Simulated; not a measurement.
Input:

Input:
```yaml
crystal:
  lattice:
    - [1.9947044732, -5.1671293828, 0.0]
    - [1.9947044732, 5.1671293828, 0.0]
    - [0.0, 0.0, 5.7042582435]
  atoms:
    - { symbol: Y, position: [0.6946277074, 0.3053722926, 0.75] }
    - { symbol: Y, position: [0.3053722926, 0.6946277074, 0.25] }
    - { symbol: Si, position: [0.4013012369, 0.5986987631, 0.75] }
    - { symbol: Si, position: [0.5986987631, 0.4013012369, 0.25] }
    - { symbol: Al, position: [0.0, 0.0, 0.5] }
    - { symbol: Al, position: [0.0, 0.0, 0.0] }
kpoints:
  mp_grid: { grid: [11, 11, 7] }
  band_path:
    path:
      - [[0.0, 0.0, 0.0], [-0.5, 0.5, 0.0], [-0.2872561917, 0.7127438083, 0.0]]  # Γ-Y-C_0
      - [[0.2872561917, 0.2872561917, 0.0], [0.0, 0.0, 0.0], [0.0, 0.0, 0.5], [0.2872561917, 0.2872561917, 0.5]]  # Σ_0-Γ-Z-A_0
      - [[-0.2872561917, 0.7127438083, 0.5], [-0.5, 0.5, 0.5], [-0.5, 0.5, 0.0]]  # E_0-T-Y
      - [[0.0, 0.0, 0.0], [0.0, 0.5, 0.0], [0.0, 0.5, 0.5], [0.0, 0.0, 0.5], [-0.5, 0.5, 0.5]]  # Γ-S-R-Z-T
    npoints: 10
hamiltonian:
  xc: r2scan
  pseudopotentials: { kind: paw }
scf:
  n_extra_bands: 12
  convergence: { dr2_threshold: 0.0000000001 }
  occupations: { method: gaussian, width: 0.05 }
checkpoint: { write: metal.run }
output:
  forces: true
  stress: true
  eigenvalues: true
  cutoff_correction: 700 eV
  dos:
    e_range: [-15.0, 12.0]
    de: 0.05
    nscf_kmesh: { grid: [17, 17, 11] }
    projected: { site_lists: { cell: [Al, Si, Y] } }
```

Output (shortened):

```
Pseudopotential: Y, paw, valence charge 11
Pseudopotential: Si, paw, valence charge 4
Pseudopotential: Al, paw, valence charge 3
Functional definition: r2SCAN
Crystal: 6 atoms, lattice volume = 117.586 Å³
Basis set: ecut = 500 eV, 3001 PW (Γ), exchange–correlation on 180×180×180 points (64 copies of the dense FFT grid, shifted against one another)
Bands: 30, of which v1, the nominal top of the filled ones, is band 18 counted from 1 (17 counted from 0)
Symmetry: 8 space group operations
Space group: Cmcm (ITA 63), of the structure as read, at distance tolerance 4.9e-5 Å
k-points: 144 of 847
SCF iter   1: F=—  HF=-10082.341618 eV  |F-HF|=—  |Δ(HF+E_count)|=         —  Δρ=4.84e-3  dr2=3.02e-2  dr2_τ=2.84e-2  ethr=1.77e-3  ⟨swp⟩=5.7  Hψ=21136  notcnv=0  defer=155
preconditioner: auto → Kerker (q_TF=auto, 2.240 Å⁻¹)
SCF iter   2: F=—  HF=-10082.465822 eV  |F-HF|=—  |Δ(HF+E_count)|=   1.24e-1  Δρ=3.50e-3  dr2=2.04e-2  dr2_τ=1.30e-4  ethr=8.38e-5  ⟨swp⟩=2.0  Hψ=8647  notcnv=0  defer=856
SCF iter   3: F=—  HF=-10082.465180 eV  |F-HF|=—  |Δ(HF+E_count)|=   6.41e-4  Δρ=5.16e-4  dr2=6.07e-4  dr2_τ=2.38e-4  ethr=5.68e-5  ⟨swp⟩=2.8  Hψ=6479  notcnv=0  defer=856
SCF iter   4: F=—  HF=-10082.465576 eV  |F-HF|=—  |Δ(HF+E_count)|=   3.95e-4  Δρ=2.46e-4  dr2=9.74e-5  dr2_τ=1.48e-6  ethr=1.69e-6  ⟨swp⟩=2.0  Hψ=4797  notcnv=0  defer=856
SCF iter   5: F=—  HF=-10082.465604 eV  |F-HF|=—  |Δ(HF+E_count)|=   2.78e-5  Δρ=4.14e-5  dr2=2.62e-6  dr2_τ=1.80e-7  ethr=2.71e-7  ⟨swp⟩=2.0  Hψ=4895  notcnv=0  defer=856
SCF iter   6: F=—  HF=-10082.465562 eV  |F-HF|=—  |Δ(HF+E_count)|=   4.16e-5  Δρ=1.56e-5  dr2=4.49e-7  dr2_τ=1.46e-8  ethr=7.28e-9  ⟨swp⟩=2.5  Hψ=5608  notcnv=0  defer=856
SCF iter   7: F=—  HF=-10082.465562 eV  |F-HF|=—  |Δ(HF+E_count)|=   2.97e-7  Δρ=2.90e-6  dr2=1.28e-8  dr2_τ=2.17e-10  ethr=1.25e-9  ⟨swp⟩=2.3  Hψ=5507  notcnv=0  defer=856
SCF iter   8: F=—  HF=-10082.465562 eV  |F-HF|=—  |Δ(HF+E_count)|=   6.59e-9  Δρ=9.26e-7  dr2=2.30e-9  dr2_τ=7.73e-11  ethr=3.54e-11  ⟨swp⟩=2.0  Hψ=5763  notcnv=0  defer=856
SCF iter   9: F=-10082.465562 eV  HF=-10082.465562 eV  |F-HF|=2.18e-11  |Δ(HF+E_count)|=  5.28e-11  Δρ=1.90e-7  dr2=9.08e-11  dr2_τ=1.74e-12  ethr=1.00e-12  ⟨swp⟩=9.3  Hψ=22409  notcnv=0
SCF 1 converged in 9 iterations: F = -10082.465562 eV  dr2 = 9.08e-11
NSCF: frozen V_eff on 114 k-points
NSCF: frozen V_eff on 486 k-points
SCF converged after 9 iterations
Free energy (F): -10082.465562 eV
Harris-Foulkes:  -10082.465562 eV  (|F-HF|=2.18e-11)
Internal energy: -10082.463957 eV  (E = F + TS)
E sigma→0 (E₀):  -10082.464760 eV
Entropy (-TS):   -0.001605 eV (-0.267 meV/atom)
Estimated correction to a cutoff of 700 eV: -0.004653 eV
Fermi energy:    10.033019 eV
--- Per-component energies (eV) ---
  E_band       = -176.321147
  E_kinetic    = 741.076418
  E_local      = -1270.164002  (includes V_loc(G=0)·N_el)
  E_nonlocal   = 167.882957
  E_hartree    = 437.710314
  E_xc         = -515.726825
  E_vxc        = -610.179364  (∫ρ·V_xc dr)
  E_paw        = -7668.446369  (= ΣΔE_a)
  E_vpaw       = -110.793813  (= ΣTr[D̂ρ^β])
  E_aug_tail   = 0.000014  (compensation charges beyond the density's cutoff)
  E_vtau       = 30.435865  (kinetic-family band-sum trace: ∫τ·v_τ [+ j·A + Jᵃ·Aᵃ] dr)
  E_ewald      = -1974.215475
  E_core_change = -0.580989  (= ΣΔE_core)
  E_smearing   = -0.001605  (= −TS)
  E_closure    = 0.000000  (closes the sum)
  Σ components = -10082.465562   (vs F -10082.465562, Δ=0.00e0)
  [band-id]    e_kinetic+e_local+e_nonlocal+2·e_hartree+e_vxc+e_vpaw+e_augmentation_tail+e_vtau = -176.321296   (vs E_band -176.321147, Δ=-1.49e-4)
--- Forces (eV/Å), atoms counted from 1 ---
  atom   1  Y      0.00000000     0.00098710     0.00000000
  atom   2  Y      0.00000000    -0.00098710     0.00000000
  atom   3  Si     0.00000000     0.00245518     0.00000000
  atom   4  Si     0.00000000    -0.00245518     0.00000000
  atom   5  Al     0.00000000     0.00000000     0.00000000
  atom   6  Al     0.00000000     0.00000000     0.00000000
  max |Σ_I F_I| component: 0.0 eV/Å
--- Stress (GPa, compression-positive) ---
        0.002587       0.000000       0.000000
        0.000000       0.003611       0.000000
        0.000000       0.000000      -0.002343
  P = ⅓ Tr σ = 0.0013 GPa (0.013 kbar)
--- Band table (eV; the first three rows and the last of 144) ---
  k-point 0: bands = ["-33.7949", "-33.7576", "-13.3420", "-13.2309", "-13.2278", "-13.1461", "-13.0314", "-13.0291", "-1.1283", "1.6059", "4.5829", "6.4220", "7.0922", "7.3067", "8.0757", "8.1006", "8.8076", "9.2467", "11.0134", "11.3868", "11.9869", …
  k-point 1: bands = ["-33.7931", "-33.7594", "-13.3374", "-13.2332", "-13.2211", "-13.1403", "-13.0428", "-13.0350", "-1.0318", "1.3779", "4.7636", "6.5207", "7.1465", "7.4980", "7.6771", "8.0800", "9.0025", "9.1422", "10.9121", "11.5022", "12.1083", …
  k-point 2: bands = ["-33.7879", "-33.7646", "-13.3229", "-13.2489", "-13.1946", "-13.1242", "-13.0734", "-13.0513", "-0.7509", "0.8505", "5.1905", "6.7718", "7.0543", "7.3131", "7.8846", "8.1258", "8.5026", "9.4612", "10.8440", "11.4801", "11.8373", …
  k-point 143: bands = ["-33.7801", "-33.7720", "-13.3253", "-13.2959", "-13.1496", "-13.1036", "-13.1022", "-13.0756", "0.2271", "0.6842", "4.1173", "4.6684", "7.9701", "8.1498", "8.1847", "8.5078", "9.4098", "9.7819", "11.2116", "11.3257", "11.3518", …
```

Cost: about 6 core-minutes (a rough figure) on shared cores.

The workflow started from an entry of the Crystallography Open Database (COD). Its standing as an ambient phase is unchecked. Symmetry was held in the r²SCAN relaxation; whether a distortion lowers the energy is not shown. The run is not spin-polarised. Scalar-relativistic: spin–orbit coupling is off unless named, which matters more the heavier the elements.

Potentials: the later of the program's two PAW sets.

The program is a plane-wave DFT code.
